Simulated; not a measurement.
One stationary structure of VCdCuO4. Space group Cmcm (No. 63). All values below come from r2SCAN (plane waves to 500 eV, PAW, scalar-relativistic).

```xyz
14
Lattice="2.9913 -4.4965 0.0000 2.9913 4.4965 0.0000 0.0000 0.0000 6.4916" Properties=species:S:1:pos:R:3 pbc="T T T"
V      2.9913     1.2076     1.6229
V      2.9913    -1.2076     4.8687
Cd     0.0000     0.0000     0.0000
Cd     0.0000     0.0000     3.2458
Cu     2.9913    -1.7293     1.6229
Cu     2.9913     1.7293     4.8687
O      2.9913     2.1713     0.2099
O      2.9913    -2.1713     6.2816
O      2.9913    -2.1713     3.4557
O      2.9913     2.1713     3.0359
O      1.5953     0.1557     1.6229
O      4.3874    -0.1557     4.8687
O      1.5953    -0.1557     4.8687
O      4.3874     0.1557     1.6229
```

| Item | Value |
|---|---|
| Volume per atom | 12.47 Å³ |
| Band gap | 1.20 eV, indirect (valence top at k = (-0.5, -0.5, 0.25), conduction bottom at Γ) (no spin-orbit coupling) |
| Smallest direct gap | 1.28 eV at k = (-0.5, -0.5, 0.25) |
| Magnetic moment | zero (the starting moments vanished) |
| Shortest distances | O–V 1.71 Å; Cu–O 1.89 Å; Cd–O 2.28 Å; O–O 2.79 Å |
| k-mesh | 6×6×4 |

Band energies at high-symmetry points (eV from the VBM; labels of this space group; no spin-orbit coupling), from −5 eV up to 5.9 eV:

| point | energies |
|---|---|
| Γ | -4.89 -4.79 -4.50 -4.39 -4.34 -4.22 -3.82 -3.77 -3.70 -3.39 -3.10 -2.91 -2.83 -1.37 -1.31 -1.20 -1.18 -1.07 -0.98 -0.92 -0.91 -0.84 -0.76 1.20 1.50 1.94 1.95 2.18 2.77 2.92 2.99 3.14 3.35 3.43 5.60 5.91 |
| Y | -4.97 -4.46 -4.38 -4.24 -4.00 -3.99 -3.72 -3.72 -3.69 -3.57 -2.75 -2.65 -2.63 -1.23 -1.22 -1.09 -1.03 -0.98 -0.84 -0.70 -0.64 -0.62 -0.08 1.22 1.34 1.57 2.00 2.55 2.85 2.95 3.02 3.22 3.29 4.44 4.94 5.74 |
| C0 | -4.59 -4.34 -4.19 -4.07 -4.05 -3.81 -3.76 -3.66 -3.39 -3.02 -2.73 -2.71 -1.22 -1.18 -1.07 -1.02 -0.98 -0.87 -0.86 -0.74 -0.57 -0.21 1.30 1.40 1.54 1.89 2.43 2.57 3.12 3.13 3.15 3.39 4.59 5.14 5.19 5.75 |
| Σ0 | -4.59 -4.34 -4.19 -4.07 -4.05 -3.81 -3.76 -3.66 -3.39 -3.02 -2.73 -2.71 -1.22 -1.18 -1.07 -1.02 -0.98 -0.87 -0.86 -0.74 -0.57 -0.21 1.30 1.40 1.54 1.89 2.43 2.57 3.12 3.13 3.15 3.39 4.59 5.14 5.19 5.75 |
| Z | -4.71 -4.71 -4.50 -4.50 -4.02 -4.02 -3.63 -3.63 -3.29 -3.29 -2.97 -2.97 -1.33 -1.33 -1.21 -1.21 -0.86 -0.86 -0.79 -0.79 -0.68 -0.68 1.53 1.53 1.82 1.82 2.02 2.02 3.16 3.16 3.23 3.23 3.99 3.99 |
| A0 | -4.89 -4.89 -4.84 -4.84 -4.18 -4.18 -4.04 -4.04 -3.65 -3.65 -3.29 -3.29 -3.01 -3.01 -1.25 -1.25 -0.90 -0.90 -0.86 -0.86 -0.75 -0.75 -0.16 -0.16 1.36 1.36 1.63 1.63 2.42 2.42 2.81 2.81 3.20 3.20 4.91 4.91 |
| E0 | -4.89 -4.89 -4.84 -4.84 -4.18 -4.18 -4.04 -4.04 -3.65 -3.65 -3.29 -3.29 -3.01 -3.01 -1.25 -1.25 -0.90 -0.90 -0.86 -0.86 -0.75 -0.75 -0.16 -0.16 1.36 1.36 1.63 1.63 2.42 2.42 2.81 2.81 3.20 3.20 4.91 4.91 |
| T | -4.74 -4.74 -4.56 -4.56 -4.51 -4.51 -3.96 -3.96 -3.59 -3.59 -3.26 -3.26 -2.81 -2.81 -1.22 -1.22 -0.90 -0.90 -0.88 -0.88 -0.64 -0.64 -0.11 -0.11 1.40 1.40 1.62 1.62 2.36 2.36 2.90 2.90 3.21 3.21 4.75 4.75 5.90 5.90 |

No spin polarisation in the result: the starting moments vanished. No Hubbard U is applied.

The run could not lose the symmetry of its start.
